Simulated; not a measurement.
MgF2 (rutile, P4_2/mnm) at seven volumes, DFT-r²SCAN with PAW potentials, shape and atoms relaxed at each. One row is withheld.

| V (Å³/atom) | P (GPa) | gap on the k-mesh (eV) |
|---|---|---|
| 9.897 | 12.14 | 8.75 |
| 10.223 | 7.42 | 8.50 |
| 10.549 | 3.41 | 8.27 |
| 10.875 | 0.00 | 8.06 |
| 11.202 | -2.88 | 7.86 |
| 11.528 | ? | ? |
| 11.854 | -7.37 | 7.49 |

Q: Fit the shown pressures and predict the withheld one.

A: Third-order Birch–Murnaghan: P = (3/2)B₀(x^(7/2) − x^(5/2))[1 + (3/4)(B′ − 4)(x − 1)] with x = (V₀/V)^(2/3). Least squares on the six rows gives V₀ = 10.876 Å³/atom, B₀ = 104.0 GPa, B′ = 4.52. At V = 11.528, x = 0.9619 and P = -5.31 GPa. The run itself gave -5.32 GPa.

Q: Do the same for the gap.

A: A parabola in y = ln(V/V₀) gives E_g = 8.06 + (-6.9)y + (4)y² eV; at y = 0.0582 that is 7.67 eV. The run gave 7.67 eV.

The cell was relaxed with r²SCAN under the symmetry of its start.

Potentials: the earlier of the program's two PAW sets. The files were generated under PBE; for other functionals the program regenerates the frozen cores, and for LDA and PBEsol the local potential too.
